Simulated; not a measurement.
GaIr:
```cif
data_GaIr
_chemical_formula_sum 'Ga1 Ir1'
_space_group_name_H-M_alt 'P4/mmm'
_space_group_IT_number 123
_space_group_name_Hall '-P 4 2'
_cell_length_a 2.97874
_cell_length_b 2.97874
_cell_length_c 3.12467
_cell_angle_alpha 90.000
_cell_angle_beta 90.000
_cell_angle_gamma 90.000
loop_
_atom_site_label
_atom_site_type_symbol
_atom_site_symmetry_multiplicity
_atom_site_Wyckoff_symbol
_atom_site_fract_x
_atom_site_fract_y
_atom_site_fract_z
_atom_site_occupancy
Ga1 Ga 1 d 0.50000 0.50000 0.50000 1
Ir1 Ir 1 a 0.00000 0.00000 0.00000 1
```

This is the r²SCAN-relaxed structure.

Problem. All from plane-wave PAW r²SCAN, unless another level is named. Estimate the density of states at the Fermi level.

Solution. 0.42 states/eV per atom (mean over ±0.08 eV).

Problem. What about the formation energy from the elements (no fitted shifts)?

Solution. -428 meV/atom.

The cell is a constructed one: a structure type filled with these elements; the Crystallography Open Database files this formula in space group No. 221, but the cells were not matched. Its standing as an ambient phase is unchecked. The cell is a CsCl-type cell (Pm-3m) stretched along c. Its stress is relaxed to nearly zero, so the stretch is not a remainder of the relaxation. The cell was relaxed with r²SCAN under the symmetry of its start; whether a distortion lowers the energy is not shown. The run is not spin-polarised. The references are solid Ga (Cmce) and fcc Ir at this level. Scalar-relativistic: spin–orbit coupling is off unless named, which matters more the heavier the elements.

Potentials: the earlier of the program's two PAW sets. The files were generated under PBE; for other functionals the program regenerates the frozen cores, and for LDA and PBEsol the local potential too.
